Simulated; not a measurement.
## Property card for Co2N

Co₂N:
```cif
data_Co4N2
_chemical_formula_sum 'Co4 N2'
_space_group_name_H-M_alt 'P 1'
_space_group_IT_number 1
_cell_length_a 4.22344
_cell_length_b 4.48405
_cell_length_c 2.79121
_cell_angle_alpha 90.000
_cell_angle_beta 90.000
_cell_angle_gamma 90.000
loop_
_space_group_symop_operation_xyz
  'x, y, z'
loop_
_atom_site_label
_atom_site_type_symbol
_atom_site_fract_x
_atom_site_fract_y
_atom_site_fract_z
_atom_site_occupancy
Co1 Co 0.73019 0.67541 0.00000 1
Co2 Co 0.23019 0.82459 0.50000 1
Co3 Co 0.26981 0.32459 0.00000 1
Co4 Co 0.76981 0.17541 0.50000 1
N1 N 0.00000 0.00000 0.00000 1
N2 N 0.50000 0.50000 0.50000 1
```

Space group Pnnm (No. 58); conventional cell a = 4.2234 Å, b = 4.4840 Å, c = 2.7912 Å, α = β = γ = 90.00°.

Method: PBEsol (plane waves, PAW). Geometry: relaxed at this level of theory. Other levels are named where they apply.

**Cell and energy**

| Property | Result |
|---|---|
| Volume per atom | 8.81 Å³ |
| Density | 8.29 g/cm³ |
| Formation energy from the elements (no fitted shifts) | -0.059 eV/atom |

**Electronic structure**

| Item | Value |
|---|---|
| Electronic character | metallic (no gap) |
| Density of states at the Fermi level | 1.0 states/eV per atom (mean over ±0.08 eV) |

**Magnetism**

| Quantity | Result |
|---|---|
| Magnetic order | non-magnetic (starting moments vanished) |

**Mechanics**

| Property | Value |
|---|---|
| Bulk modulus (Birch–Murnaghan fit) | 275 GPa |
| Pressure derivative B′ | 5.0 |

**Charges**

| Property | Value |
|---|---|
| Bader charges | Co +0.57, N -1.14 e |

The workflow started from an entry of the Crystallography Open Database (COD). Its standing as an ambient phase is unchecked. Symmetry was held in the PBEsol relaxation; its stability against distortions is not shown here. The workflow began spin-polarised and lost its moments. The references are the lowest solids computed at this level, not always the standard phases (solids in place of the gases).

Potentials: the later of the program's two PAW sets.
